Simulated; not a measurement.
TiS2 (CdI2 type)

```
CELL_PARAMETERS angstrom
      3.40998     0.00000     0.00000
     -1.70499     2.95313     0.00000
      0.00000     0.00000     5.74070
ATOMIC_POSITIONS crystal
  Ti 0.00000 0.00000 0.00000
  S  0.33333 0.66667 0.24491
  S  0.66667 0.33333 0.75509
```

This relaxed cell (volume V₀) is scaled evenly in all directions, its shape held. The atoms relax within the cell's symmetry.

Level of theory: r2SCAN+rVV10 (plane waves to 500 eV, PAW, scalar-relativistic). k mesh 16×16×8 (Γ-centred), Fermi-Dirac smearing 0.05 eV. Energies are smeared free energies. Compression counts positive. With the shape held, the modulus is that of even scaling; a crystal free to change shape is softer. TiS2 is run without spin polarisation. TiS2 was relaxed with its symmetry unable to fall. The zero of ΔE is the relaxed starting cell. The last digit holds for this mesh only.

```tsv
V (Å³/atom)	ΔE (meV/atom)
18.114	12.1
18.306	8.2
18.499	5.2
18.692	2.9
18.884	1.3
19.077	0.3
19.270	0.0
19.463	0.3
19.655	1.2
19.848	withheld
20.041	4.5
20.233	7.0
20.426	9.9
```

Q: Fit a third-order Birch-Murnaghan form (E₀, V₀, B₀, B₀′ free) to the given rows and predict ΔE at V = 19.848.

A: Least squares on the 12 given rows: ΔE = E₀ + (9V₀B₀/16)·y²·[2 + (B₀′ − 4)y], y = (V₀/V)^(2/3) − 1, with V₀ = 19.271 Å³/atom, B₀ = 50.33 GPa (160.2 GPa = 1 eV/Å³; the term in eV is multiplied by 1000), B₀′ = 3.87, E₀ = 0.01 meV/atom; root-mean-square residual 0.03 meV/atom. At 19.848 the fit gives 2.6 meV/atom; the calculation gives 2.6 meV/atom, the same to the digits shown. For the pressure the fit gives -1.4 GPa against the computed -1.4 GPa.

(A scan under strain: stresses follow from slopes of the energy per volume, elastic moduli from its curvatures.)
